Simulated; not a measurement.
ReSiB in space group Cmcm (No. 63; Si on 4c, B on 4c, Re on 4c) at seven volumes, plane-wave PAW r²SCAN, shape and atoms relaxed at each. One row is withheld.

```csv
V (Å³/atom),P (GPa)
10.019,28.67
10.350,17.44
10.680,7.95
11.010,0.00
11.340,-6.56
11.671,?
12.001,-16.48
```

Task: Fit the shown pressures and predict the withheld one.

Result: Third-order Birch–Murnaghan: P = (3/2)B₀(x^(7/2) − x^(5/2))[1 + (3/4)(B′ − 4)(x − 1)] with x = (V₀/V)^(2/3). Least squares on the six rows gives V₀ = 11.012 Å³/atom, B₀ = 238.9 GPa, B′ = 5.08. At V = 11.671, x = 0.9620 and P = -11.98 GPa. The run itself gave -12.04 GPa.

The start of the workflow was typed in or built on a structure type; neither database checked (COD, Materials Project) lists it. Whether it is the stable phase at ambient conditions was not checked. The cell was relaxed with r²SCAN under the symmetry of its start; its stability against distortions is not shown here. The run is not spin-polarised. Scalar-relativistic: spin–orbit coupling is off unless named, which matters more the heavier the elements.

Potentials: the earlier of the program's two PAW sets. The files were generated under PBE; for other functionals the program regenerates the frozen cores, and for LDA and PBEsol the local potential too.
